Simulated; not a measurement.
One stationary structure of Sn. All values below come from PBE (plane waves to 420 eV, PAW, scalar-relativistic).

```xyz
4
Lattice="0.0000 4.3726 4.3726 4.3726 0.0000 4.3726 4.3726 4.3726 0.0000" Properties=species:S:1:pos:R:3 pbc="T T T"
Sn     1.0931     1.0931     1.0931
Sn     3.2794     3.2794     1.0931
Sn     3.2794     1.0931     3.2794
Sn     1.0931     3.2794     3.2794
```

Q: Find the space group and the Wyckoff positions (tolerance 0.01 Å).

A: Space group Fd-3m, origin choice 1 (No. 227); a = b = c = 8.7452 Å, α = β = γ = 90.00°

| atom | site | symmetry | x | y | z |
|---|---|---|---|---|---|
| Sn | 16d | .-3m | 0.6250 | 0.6250 | 0.6250 |

Q: Give the shortest distances between elements (the closest pairs, up to four, under 3.6 Å).

A: Sn–Sn 3.09 Å.

```json
{
  "volume_per_atom": "41.80 Å³",
  "band_gap": "no gap (metallic)",
  "Density of states at the Fermi level": "about 0.85 states/eV/atom (0.05 eV Fermi–Dirac broadening, 9×9×9 k-mesh)"
}
```

No spin polarisation in the result.

The run could not lose the symmetry of its start, so the end can be a saddle point.

All atoms sit on sites fixed by symmetry, so only the cell could relax.

The relaxed structure here is a generated cell of Sn: the first start was made by a random draw of sites in a space group, and the end was not matched to a known phase here, so it may be hypothetical. A known form of Sn has the same space group but another cell.
